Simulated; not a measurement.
# TaBr₅ and its competing phases

Level of theory: DFT PBE, scalar-relativistic, plane waves, PAW. All cells share a 420 eV cutoff and Γ-centred k meshes spaced at most about 0.3 Å⁻¹ (about 0.25 or finer for metals, 2π included). No spin polarisation.

Energies over the elements count from the elements' standard structures at the same level, with no fitted energy shifts. The references include crystalline Br.

All energies are static (0 K, no zero-point motion). No dispersion correction is applied, so the spacing and binding between layers, chains or molecules are poorly described (P-6m2, C2/m), and this can change margins and order among such cells. These runs have no spin–orbit coupling, which can matter for Ta. The reference form of Br is held partly by dispersion forces, which this level lacks.

The competitors are the elements and 2 reference phases of this chemical system (from databases or known types: Ta3Br7, TaBr5), relaxed at the same level; other known phases may be missing.

The candidate was reached from: random cell.

Space group P-6m2 (No. 187). a = 3.315 Å, b = 3.315 Å, c = 17.748 Å, α = 90.00°, β = 90.00°, γ = 120.00°
```json
{"atom": "Ta", "site": "1b", "symmetry": "-6m2", "x": "0.0000", "y": "0.0000", "z": "0.5000"}
{"atom": "Br", "site": "2h", "symmetry": "3m.", "x": "0.3333", "y": "0.6667", "z": "0.3968"}
{"atom": "Br", "site": "1c", "symmetry": "-6m2", "x": "0.3333", "y": "0.6667", "z": "0.0000"}
{"atom": "Br", "site": "2i", "symmetry": "3m.", "x": "0.6667", "y": "0.3333", "z": "0.7582"}
```

Problem. Is it stable, and against what?

Solution. Not the lowest form: another structure of the same formula lies lower. Its formation energy is -0.027 eV/atom. The lowest competing phase at this composition is this:

```tsv
phase	space group	source	share of atoms	ΔE_f (eV/atom)
TaBr5	C2/m (No. 12)	Materials Project	1.0000	-0.949
```

The candidate lies 0.92 eV/atom above this phase. The candidate matches no cell in the subsets of the Crystallography Open Database and the Materials Project at hand. The margin is far too high for a likely synthesis.
